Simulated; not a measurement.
## Property card for FeCo

FeCo:
```
CELL_PARAMETERS angstrom
      2.83856     0.00000     0.00000
      0.00000     2.83856     0.00000
      0.00000     0.00000     2.83856
ATOMIC_POSITIONS crystal
  Fe 0.00000 0.00000 0.00000
  Co 0.50000 0.50000 0.50000
```
The run is spin-polarised; directions of the spins, atom by atom: ↑ ↑.

Space group Pm-3m (No. 221), CsCl type; conventional cell a = b = c = 2.839 Å, α = β = γ = 90.00°.

Method: plane-wave PAW r²SCAN. Geometry: relaxed at this level of theory. Other levels are named where they apply.

**Cell and energy**

Volume per atom: 11.44 Å³
Density: 8.33 g/cm³
Formation energy from the elements (no fitted shifts): -0.22 eV/atom

**Electronic structure**

Electronic character: metallic (no gap)
Density of states at the Fermi level: 0.31 states/eV per atom (mean over ±0.08 eV)

**Magnetism**

- Magnetic order: ferromagnetic
- Net moment: 2.41 μB per atom

**Mechanics**

- Bulk modulus (Birch–Murnaghan fit): 1980 kbar
- Pressure derivative B′: 4.3
- Elastic constants (relaxed ions, GPa): C11 = 307, C12 = 144, C44 = 149
- Mechanical stability: stable (all eigenvalues of C positive)
- Hill bulk and shear moduli: 198 and 117 GPa
- Young's modulus: 294 GPa
- Poisson's ratio: 0.25
- Debye temperature from the elastic constants: 550 K

**Charges**

- Bader charges = Fe +0.27, Co -0.27 e

The cell was relaxed with r²SCAN under the symmetry of its start. The final state is ferromagnetic, chosen from 5 collinear starts compared on coarse meshes (ties went to the first, and starts can fall back to one state), not a proven ground state. Textbook magnetic order: ferromagnetic. Other orbital occupations within this spin state were not tried. For itinerant 3d metals, meta-GGAs of the SCAN family and hybrids are commonly reported to give too large moments. As this level gives no gap, shear constants depend on the k-mesh and smearing (Fermi–Dirac, 0.1 eV here). The references are the lowest solids computed at this level, not always the standard phases.

Potentials: the earlier of the program's two PAW sets.
